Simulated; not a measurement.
### Question
Each is relaxed and computed with DFT-r²SCAN with PAW potentials. Which is the only metal?
A) LaSiRu, P4/nmm (La on 2c, Si on 2c, Ru on 2a)
B) YSF, P4/nmm (Y on 2c, S on 2c, F on 2a)
C) SiC, wurtzite
D) KLaGeS4, P2_1 (Pearson symbol mP14)

### Answer
A, LaSiRu, P4/nmm (La on 2c, Si on 2c, Ru on 2a). LaSiRu: metal; YSF: gap 1.77 eV (direct); SiC: gap 2.65 eV (indirect); KLaGeS4: gap 2.84 eV (indirect). Standing as an ambient phase not checked: LaSiRu, P4/nmm (La on 2c, Si on 2c, Ru on 2a); YSF, P4/nmm (Y on 2c, S on 2c, F on 2a); KLaGeS4, P2_1 (Pearson symbol mP14). All cells were relaxed under the symmetry of their starts (and spin orders); stability against distortions was not tested throughout. Rows with no word on spin ran without spin polarisation. Scalar-relativistic: spin–orbit coupling is off unless named, which matters more the heavier the elements.

Potentials: the later of the program's two PAW sets.
